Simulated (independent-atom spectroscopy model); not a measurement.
**Ion backscattering of PrInCu₅**

Material: PrInCu₅, density 8.585 g/cm³ (from a DFT-relaxed cell). Calculated for a thin film: kinematic factor at the mean atomic weight, Rutherford cross section in the laboratory frame with L'Ecuyer screening, area = atoms × cross section. Energy loss, isotope splitting and nuclear resonances are left out, resolution is ideal, and atoms about as light as the ion give no peak.

Conditions: 2 MeV ⁴He ions, scattering angle 165°.

```
energy (keV)  assignment  relative intensity  kinematic factor  cross section (b/sr)
        1561          Cu               100.0            0.7804                  1.11
        1744          In                57.1            0.8719                  3.18
        1789          Pr                82.7            0.8943                  4.61
```

Question: How do the shares of the listed intensity compare with the atomic fractions?

Answer: Cu: 41.7 % of the intensity, 71.4 % of the atoms; Pr: 34.5 % of the intensity, 14.3 % of the atoms; In: 23.8 % of the intensity, 14.3 % of the atoms. The Rutherford cross section grows roughly as Z².
